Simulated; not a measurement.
Calculated 139La nuclear quadrupole resonance for La₂Mg₃Ag₉

Cell: a computed structure from the Materials Project (it need not be an observed phase).

Space group C222 (No. 21); a = 5.5698, b = 10.1570, c = 10.1795 Å.

| site | Wyckoff | site symmetry | x | y | z |
| --- | --- | --- | --- | --- | --- |
| La | 4k | ..2 | 0.2500 | 0.2500 | 0.7527 |
| Mg3 | 2d | 222 | 0.0000 | 0.0000 | 0.5000 |
| Mg4 | 2a | 222 | 0.0000 | 0.0000 | 0.0000 |
| Mg5 | 2c | 222 | 0.5000 | 0.0000 | 0.5000 |
| Ag6 | 4k | ..2 | 0.2500 | 0.2500 | 0.0571 |
| Ag7 | 4k | ..2 | 0.2500 | 0.7500 | 0.5546 |
| Ag10 | 8l | 1 | 0.2499 | 0.0560 | 0.2506 |
| Ag14 | 2b | 222 | 0.5000 | 0.0000 | 0.0000 |

One atom of each set is listed; the run and its k-mesh use a cell of 14 atoms with edges of 5.79, 5.79, 10.18 Å.

All values are calculated (DFT, PBE, plane waves and PAW, scalar-relativistic, 420 eV cutoff, Γ-centred 6×6×3 k-points, Fermi–Dirac smearing 0.05 eV), not measured.

139La: I = 7/2, Q = 206.0 mb (year-2017 value). Static lattice, zero field.

Q: The simulated lines lie at 1.06, 2.09, 3.13 MHz. What are |C_Q|, η and |V_zz| at La?

A: For I = 7/2 and η = 0 the lines are |C_Q|/14 times 1, 2 and 3; η shifts the lowest up most. Here |C_Q| = 14.6 MHz, η = 0.06 and |V_zz| = 2.94 × 10²¹ V/m². The calculation gives V_zz negative; the lines don't show the sign. The site has 14 Ag at 3.10–3.84 Å, 6 Mg at 3.84–3.87 Å.

With no gap above 0.1 eV, as in a metal, the gradients can converge slowly in k. Without spin–orbit coupling (the program notes it for Ag and La) the gradients can shift by some per cent, and by up to a factor of two, as the program warns.

Time and hardware: the run behind this (14 atoms in its input) needed 5 min (wall time) on one thread of Arm Neoverse N1, with a peak memory of 1 GiB. Launch command: `dft run input.yaml --threads 1 --pin off --max-ram 3072MiB --backend cpu --events-out ev --progress --plain --runs-dir out`. The host was shared, so the time is rough. The program was a development build.
